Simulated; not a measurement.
Input file for the unnamed code:

Unnamed-code input:
```yaml
crystal:
  lattice:
    - [3.7024065781, 0.0, 0.0]
    - [-1.8512032891, 3.2063781518, 0.0]
    - [0.0, 0.0, 6.9831491781]
  atoms:
    - { symbol: Sn, position: [0.0, 0.0, 0.0] }
    - { symbol: S, position: [0.3333333333, 0.6666666667, 0.2116779583] }
    - { symbol: S, position: [0.6666666667, 0.3333333333, 0.7883220417] }
kpoints:
  mp_grid: { grid: [9, 9, 4] }
  band_path:
    path:
      - [[0.0, 0.0, 0.0], [0.5, 0.0, 0.0], [0.3333333333, 0.3333333333, 0.0], [0.0, 0.0, 0.0], [0.0, 0.0, 0.5], [0.5, 0.0, 0.5], [0.3333333333, 0.3333333333, 0.5], [0.0, 0.0, 0.5]]  # Γ-M-K-Γ-A-L-H-A
      - [[0.5, 0.0, 0.5], [0.5, 0.0, 0.0]]  # L-M
      - [[0.3333333333, 0.3333333333, 0.5], [0.3333333333, 0.3333333333, 0.0]]  # H-K
      - [VBM, CBM]
    npoints: 12
basis: { xc_grid: 2 }
hamiltonian:
  xc: pbe
  pseudopotentials: { kind: paw }
scf:
  n_extra_bands: 8
  convergence: { dr2_threshold: 0.0000000001 }
  occupations: { method: fixed }
checkpoint: { write: static.run }
output:
  forces: true
  stress: true
  eigenvalues: true
  cutoff_correction: 700 eV
  dos:
    e_range: [-15.0, 12.0]
    de: 0.05
    nscf_kmesh: { grid: [13, 13, 6] }
    projected: { site_lists: { cell: [S, Sn] } }
```

Output (shortened):

```
Pseudopotentials: kind: paw
Pseudopotential: Sn, paw, valence charge 14
Pseudopotential: S, paw, valence charge 6
Functional definition: PBE
Crystal: 3 atoms, lattice volume = 82.899 Å³
Basis set: ecut = 420 eV, 1619 PW (Γ), exchange–correlation on 50×50×96 points (8 copies of the dense FFT grid, shifted against one another)
Bands: 21, of which v1, the nominal top of the filled ones, is band 13 counted from 1 (12 counted from 0)
Symmetry: 12 space group operations
Space group: P-3m1 (ITA 164), of the structure as read, at distance tolerance 4.4e-5 Å
k-points: 43 of 324
Initial wavefunctions: pseudopotential atomic-orbital guess
Eigensolver: davidson
Functional: x = pbe(κ = 0.804, μ = 0.2195149727645171), c = pbe(β = 0.06672455060314922)
SCF iter   1: F=—  HF=-7829.485575 eV  |F-HF|=—  |Δ(HF+E_count)|=         —  Δρ=1.42e-3  dr2=2.45e-3  ethr=1.77e-3  ⟨swp⟩=5.0  Hψ=3944  notcnv=0  defer=252
all-band conjugate gradients solve this SCF's bands
preconditioner: auto → Resta (q_TF=auto, 2.249 Å⁻¹)
SCF iter   2: F=—  HF=-7829.484849 eV  |F-HF|=—  |Δ(HF+E_count)|=   7.26e-4  Δρ=7.65e-4  dr2=4.50e-4  ethr=9.43e-6  ⟨swp⟩=2.3  Hψ=1869  notcnv=0  defer=255
SCF iter   3: F=—  HF=-7829.484923 eV  |F-HF|=—  |Δ(HF+E_count)|=   7.45e-5  Δρ=3.08e-4  dr2=7.19e-5  ethr=1.73e-6  ⟨swp⟩=2.2  Hψ=1341  notcnv=0  defer=255
SCF iter   4: F=—  HF=-7829.485046 eV  |F-HF|=—  |Δ(HF+E_count)|=   1.22e-4  Δρ=8.27e-5  dr2=6.86e-6  ethr=2.77e-7  ⟨swp⟩=2.4  Hψ=1184  notcnv=0  defer=253
SCF iter   5: F=—  HF=-7829.485054 eV  |F-HF|=—  |Δ(HF+E_count)|=   7.94e-6  Δρ=1.73e-5  dr2=2.95e-7  ethr=2.64e-8  ⟨swp⟩=2.0  Hψ=1341  notcnv=0  defer=163
SCF iter   6: F=—  HF=-7829.485052 eV  |F-HF|=—  |Δ(HF+E_count)|=   1.50e-6  Δρ=6.17e-6  dr2=7.55e-8  ethr=1.14e-9  ⟨swp⟩=2.0  Hψ=1339  notcnv=0  defer=125
SCF iter   7: F=—  HF=-7829.485052 eV  |F-HF|=—  |Δ(HF+E_count)|=   4.59e-8  Δρ=2.29e-6  dr2=1.03e-8  ethr=2.90e-10  ⟨swp⟩=2.9  Hψ=1416  notcnv=0  defer=126
SCF iter   8: F=—  HF=-7829.485052 eV  |F-HF|=—  |Δ(HF+E_count)|=   1.00e-8  Δρ=5.13e-7  dr2=5.86e-10  ethr=3.96e-11  ⟨swp⟩=2.2  Hψ=1038  notcnv=0  defer=126
SCF iter   9: F=-7829.485052 eV  HF=-7829.485052 eV  |F-HF|=9.09e-13  |Δ(HF+E_count)|=  4.97e-10  Δρ=1.16e-7  dr2=1.27e-11  ethr=1.00e-12  ⟨swp⟩=11.7  Hψ=5669  notcnv=0
SCF 1 converged in 9 iterations: F = -7829.485052 eV  dr2 = 1.27e-11
NSCF: frozen V_eff on 34 k-points
NSCF: frozen V_eff on 34 k-points
NSCF: frozen V_eff on 34 k-points
NSCF: frozen V_eff on 34 k-points
NSCF: frozen V_eff on 34 k-points
NSCF: frozen V_eff on 13 k-points
NSCF: frozen V_eff on 8 k-points
NSCF: frozen V_eff on 21 k-points
NSCF: frozen V_eff on 11 k-points
NSCF: frozen V_eff on 21 k-points
NSCF: frozen V_eff on 12 k-points
NSCF: frozen V_eff on 14 k-points
NSCF: frozen V_eff on 4 k-points
NSCF: frozen V_eff on 14 k-points
NSCF: frozen V_eff on 6 k-points
NSCF: frozen V_eff on 14 k-points
NSCF: frozen V_eff on 4 k-points
NSCF: frozen V_eff on 124 k-points
NSCF: frozen V_eff on 112 k-points
SCF converged after 9 iterations
Free energy (F): -7829.485052 eV
Harris-Foulkes:  -7829.485052 eV  (|F-HF|=9.09e-13)
Internal energy: -7829.485052 eV  (E = F + TS)
E sigma→0 (E₀):  -7829.485052 eV
Estimated correction to a cutoff of 700 eV: -0.003130 eV
Fermi energy:    3.941761 eV
--- Per-component energies (eV) ---
  E_band       = -178.759490
  E_kinetic    = 399.081367
  E_local      = -2203.170717  (includes V_loc(G=0)·N_el)
  E_nonlocal   = 26.842387
  E_hartree    = 1120.552672
  E_xc         = -574.039904
  E_vxc        = -267.814770  (∫ρ·V_xc dr)
  E_paw        = -5343.122096  (= ΣΔE_a)
  E_vpaw       = -374.803132  (= ΣTr[D̂ρ^β])
  E_aug_tail   = 0.000003  (compensation charges beyond the density's cutoff)
  E_ewald      = -1255.628765
  E_smearing   =  0.000000  (= −TS)
  E_closure    =  0.000000  (closes the sum)
  Σ components = -7829.485052   (vs F -7829.485052, Δ=0.00e0)
  [band-id]    e_kinetic+e_local+e_nonlocal+2·e_hartree+e_vxc+e_vpaw+e_augmentation_tail = -178.759517   (vs E_band -178.759490, Δ=-2.68e-5)
--- Forces (eV/Å), atoms counted from 1 ---
  atom   1  Sn     0.00000000     0.00000000     0.00000000
  atom   2  S      0.00000000     0.00000000    -0.00010410
  atom   3  S      0.00000000     0.00000000     0.00010410
  max |Σ_I F_I| component: 1.85e-17 eV/Å
--- Stress (GPa, compression-positive) ---
        0.001111       0.000000       0.000000
        0.000000       0.001111       0.000000
        0.000000       0.000000       0.000864
  P = ⅓ Tr σ = 0.0010 GPa (0.010 kbar)
  The stress holds the Pulay correction. Without it, at fixed plane waves, as pw.x and ABINIT print it: P = -0.0324 GPa
  The stress includes an estimate of the error left by incomplete SCF convergence (largest component 0.0000 GPa).
--- Band table (eV; the first three rows and the last of 43) ---
  k-point 0: bands = ["-16.7912", "-16.7912", "-16.7555", "-16.7324", "-16.7324", "-9.3127", "-7.5848", "-0.9692", "3.4753", "3.4753", "3.5257", "3.8323", "3.8323", "6.0088", "7.7368", "9.3591", "9.3591", "11.5921", "13.3694", "13.3694", "13.7049"]
  k-point 1: bands = ["-16.7912", "-16.7912", "-16.7555", "-16.7324", "-16.7324", "-9.3032", "-7.6073", "-0.8629", "3.1971", "3.4709", "3.4709", "3.8392", "3.8392", "6.2998", "7.7368", "9.3411", "9.3411", "11.6700", "13.3165", "13.3165", "13.5075"]
  k-point 2: bands = ["-16.7912", "-16.7912", "-16.7554", "-16.7324", "-16.7324", "-9.2934", "-7.6299", "-0.7477", "2.9035", "3.4666", "3.4666", "3.8459", "3.8459", "6.5491", "7.7347", "9.3233", "9.3233", "11.7626", "13.2666", "13.2666", "13.3172"]
  k-point 42: bands = ["-16.8097", "-16.8097", "-16.7319", "-16.7319", "-16.7114", "-7.0753", "-7.0753", "-2.8444", "0.4814", "0.4814", "0.9131", "3.4785", "3.4785", "6.7094", "9.8172", "9.8172", "11.3065", "12.8168", "13.0243", "13.3928", "13.3928"]
  band table: 21 of 21 bands, residual norms ≤ 1.0e-3 eV
```

Cost: about 17 core-seconds (a rough figure) on shared cores.

The cell was relaxed with PBE under the symmetry of its start. The volume lies over 15 % above that of the usual cell of this phase: another minimum, or an error of the functional. A crystal of weakly bound layers computed without a dispersion correction: the cell and the soft elastic constants depend strongly on that. Scalar-relativistic: spin–orbit coupling is off unless named, which matters more the heavier the elements.

Potentials: the later of the program's two PAW sets.

The unnamed code is a plane-wave DFT program.
